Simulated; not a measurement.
An input:

Input:
```yaml
crystal:
  lattice:
    - [-2.1943856985, 2.1943856985, 5.261061849]
    - [2.1943856985, -2.1943856985, 5.261061849]
    - [2.1943856985, 2.1943856985, -5.261061849]
  atoms:
    - { symbol: Sr, position: [0.0, 0.0, 0.0] }
    - { symbol: Zn, position: [0.25, 0.75, 0.5] }
    - { symbol: Zn, position: [0.75, 0.25, 0.5] }
    - { symbol: Ge, position: [0.6204507651, 0.6204507651, 0.0] }
    - { symbol: Ge, position: [0.3795492349, 0.3795492349, 0.0] }
kpoints:
  mp_grid: { grid: [13, 13, 13] }
hamiltonian:
  xc: r2scan
  pseudopotentials: { kind: paw }
scf:
  occupations: { method: gaussian, width: 0.05 }
relax:
  f_tol: 0.01
  max_steps: 60
  cell: { stress_tol: 0.008 }
output: { eigenvalues: true }
```

Problem. How many symmetry operations and irreducible k-points will the run report?

Solution. 16 operations, 196 of 2197 k-points.

Problem. With a cutoff of 500 eV, how many plane waves at Γ?

Solution. 2527.

It took roughly 8 core-minutes on shared server cores.

Space group I4/mmm. The first step of the workflow began from a Materials Project structure, measured or hypothetical; the Crystallography Open Database copy checked does not list it. Its standing as an ambient phase is unchecked. The r²SCAN relaxation kept the symmetry of its start; whether a distortion lowers the energy is not shown.

Potentials: the later of the program's two PAW sets.

The program is a plane-wave DFT code.
